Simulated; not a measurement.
BaN (zinc blende, F-43m) under volume change, PBEsol in a plane-wave PAW code, scaled uniformly.

```json
[
 {"V (Å³/atom)": "23.983", "E − E(relaxed) (meV/atom)": "34.3", "P (GPa)": "4.98"},
 {"V (Å³/atom)": "24.773", "E − E(relaxed) (meV/atom)": "14.5", "P (GPa)": "3.09"},
 {"V (Å³/atom)": "25.564", "E − E(relaxed) (meV/atom)": "3.4", "P (GPa)": "1.43"},
 {"V (Å³/atom)": "26.355", "E − E(relaxed) (meV/atom)": "0.0", "P (GPa)": "0.00"},
 {"V (Å³/atom)": "27.145", "E − E(relaxed) (meV/atom)": "3.1", "P (GPa)": "-1.24"},
 {"V (Å³/atom)": "27.936", "E − E(relaxed) (meV/atom)": "11.9", "P (GPa)": "-2.31"},
 {"V (Å³/atom)": "28.726", "E − E(relaxed) (meV/atom)": "25.6", "P (GPa)": "-3.22"}
]
```

Task: What does a third-order Birch–Murnaghan fit give for V₀, B₀ and B′?

Result: V₀ = 26.36 Å³/atom, B₀ = 44.2 GPa, B′ = 3.8.

The start of the workflow was typed in or built on a structure type; neither database checked (COD, Materials Project) lists it. Its standing as an ambient phase is unchecked. The PBEsol relaxation kept the symmetry of its start; its stability against distortions is not shown here. Its formation energy is positive at this level, so the cell may be metastable or incomplete. Scalar-relativistic: spin–orbit coupling is off unless named, which matters more the heavier the elements.

Potentials: the earlier of the program's two PAW sets. The files were generated under PBE; for other functionals the program regenerates the frozen cores, and for LDA and PBEsol the local potential too.
